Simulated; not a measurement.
KCrF6 in space group R-3 (No. 148; K on 3a, Cr on 3b, F on 18f) under volume change, r²SCAN in a plane-wave PAW code, shape and atoms relaxed at each volume.

```
V (Å³/atom)  E − E(relaxed) (meV/atom)  P (GPa)  gap on the k-mesh (eV)
-----------  -------------------------  -------  ----------------------
12.504                             9.2     2.73                    0.47
12.916                             3.7     1.56                    0.49
13.328                             0.9     0.68                    0.51
13.741                             0.0     0.00                    0.53
14.153                             0.7    -0.56                    0.55
14.565                             2.6    -0.95                    0.56
14.977                             5.4    -1.23                    0.58
```

Q: What does a third-order Birch–Murnaghan fit give for V₀, B₀ and B′?

A: V₀ = 13.73 Å³/atom, B₀ = 20.3 GPa, B′ = 8.0.

Q: How does the gap respond to pressure near equilibrium?

A: dE_g/d ln V ≈ 0.6 eV, so dE_g/dP = −(dE_g/d ln V)/B₀ ≈ -30 meV/GPa (for the gap sampled on this mesh).

The workflow started from a Materials Project entry (that database holds measured and hypothetical structures alike); the Crystallography Open Database copy checked does not list it. Whether it is the stable phase at ambient conditions was not checked. Symmetry was held in the r²SCAN relaxation; its stability against distortions is not shown here. Magnetic state: ferromagnetic, chosen from 3 collinear starts compared on coarse meshes (ties went to the first, and starts can fall back to one state), not a proven ground state. Other orbital occupations within this spin state were not tried. No Hubbard U is applied.

Potentials: the later of the program's two PAW sets.
